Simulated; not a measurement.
A starting guess for Ge:

```yaml
crystal:
  lattice:
    - [0.00000, 2.83000, 2.83000]
    - [2.83000, 0.00000, 2.83000]
    - [2.83000, 2.83000, 0.00000]
  atoms:
    - { symbol: Ge, position: [0.50000, 0.50000, 0.50000] }
    - { symbol: Ge, position: [0.75000, 0.75000, 0.75000] }
```

**Question.** What pressure does DFT-PBE with PAW potentials find here?

**Answer.** 3.5 GPa.

**Question.** Cell and atoms are relaxed under the start's symmetry. What changes?

**Answer.** The volume grows by 5.5 % and the energy changes by -13 meV/atom; space group Fd-3m. Structure at the end of this first relaxation, on a coarse k-mesh:
```yaml
crystal:
  lattice:
    - [0.00000, 2.88070, 2.88070]
    - [2.88070, 0.00000, 2.88070]
    - [2.88070, 2.88070, 0.00000]
  atoms:
    - { symbol: Ge, position: [0.50000, 0.50000, 0.50000] }
    - { symbol: Ge, position: [0.75000, 0.75000, 0.75000] }
```

The cell was relaxed with PBE under the symmetry of its start.

Potentials: the later of the program's two PAW sets.
